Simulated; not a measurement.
Relaxed MgS (rock salt):

```
MgS
1.0
    0.00000     5.18210     5.18210
    2.59105     0.00000     2.59105
    2.59105     2.59105     0.00000
Mg S
2 2
Direct
  0.00000   0.00000   0.00000
  0.50000   0.00000   0.00000
  0.25000   0.50000   0.50000
  0.75000   0.50000   0.50000
```

The atoms are displaced by Q × the pattern below (from a DFPT mode at L = (0.5, 0.0, 0.0), largest move 1; Q in Å), at fixed cell. It is one choice among 2 degenerate patterns. (q is in reciprocal vectors of the primitive cell; the cell shown is doubled to hold the pattern.)

```json
[
 {"atom": "Mg1", "x": "-0.285", "y": "0.520", "z": "-0.805"},
 {"atom": "Mg2", "x": "0.285", "y": "-0.520", "z": "0.805"}
]
```

Atoms not listed stay in place.

These are PBEsol (plane waves to 420 eV, PAW, scalar-relativistic) values and carry that method's errors. k mesh 11×11×11 (Γ-centred), Fermi-Dirac smearing 0.05 eV. E stands for the smeared free energy. MgS was relaxed with its symmetry unable to fall. The relaxation of MgS began in P3_121 and ended in this group. ΔE is measured from the undisplaced structure.

```
Q (Å)    ΔE (meV/cell)
-------  -------------
-0.2800          298.8
-0.2333          205.8
-0.1867       withheld
-0.1400           73.2
-0.0933           32.4
-0.0467            8.1
0.0000             0.0
0.0467             8.1
0.0933            32.4
0.1400            73.2
0.1867        withheld
0.2333           205.8
0.2800           298.8
```

Task: Fit an even polynomial form (powers 2, 4) to the given rows and predict ΔE at Q = 0.1867.

Result: Least squares on the 11 given rows: ΔE = (3711)·Q² + (1281)·Q⁴, in meV/cell with Q in Å; root-mean-square residual 0.02 meV/cell. At 0.1867 the fit gives 130.9 meV/cell; the calculation gives 130.9 meV/cell, the same to the digits shown. The quadratic term alone would give 129.4 meV/cell.

(For displaced atoms, the force is minus the slope of the energy, and its curvature is a force constant, which sets phonon frequencies.)
